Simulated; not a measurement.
**LaMoC2: balancing the decomposition**

Computed with DFT PBE, scalar-relativistic, plane waves, PAW. All cells share a 420 eV cutoff and Γ-centred k meshes spaced at most about 0.3 Å⁻¹ (about 0.25 or finer for metals, 2π included). No spin polarisation.

The zero of energy is the elements' standard structures at the same level; no fitted shifts are applied.

These are static total energies at zero pressure. The reference form of C is held partly by dispersion forces, which this level lacks.

A trial structure of LaMoC2 (reached from: random cell; relaxed: space group P-4m2 (No. 115), a = 3.666 Å, c = 5.213 Å) has a formation energy of 0.335 eV/atom. At its composition the lowest mixture among the elements and 4 reference phases computed alike (others may be missing) consists of these:

```json
{"phase": "La2C3 (I-43d)", "source": "Materials Project", "ΔE_f (eV/atom)": "-0.165"}
{"phase": "Mo2C (Pbcn)", "source": "Materials Project", "ΔE_f (eV/atom)": "-0.140"}
```

**Question.** Write the balanced decomposition and find its energy per atom, per formula unit and per mole of formula units.

**Answer.** Balancing La, Mo and C gives 2 LaMoC2 → La2C3 + Mo2C. The left side holds 8 atoms, and the products take 5/8 (La2C3) and 3/8 (Mo2C) of them. The mixture therefore lies at 5/8 × (-0.165) + 3/8 × (-0.140) = -0.156 eV/atom. The reaction energy is -0.156 − (0.335) = -0.491 eV/atom. Times 4 atoms that is -1.964 eV per LaMoC2, and times 96.485 it is -189 kJ per mole of LaMoC2. Decomposition is downhill, so the trial structure is unstable against this mixture.
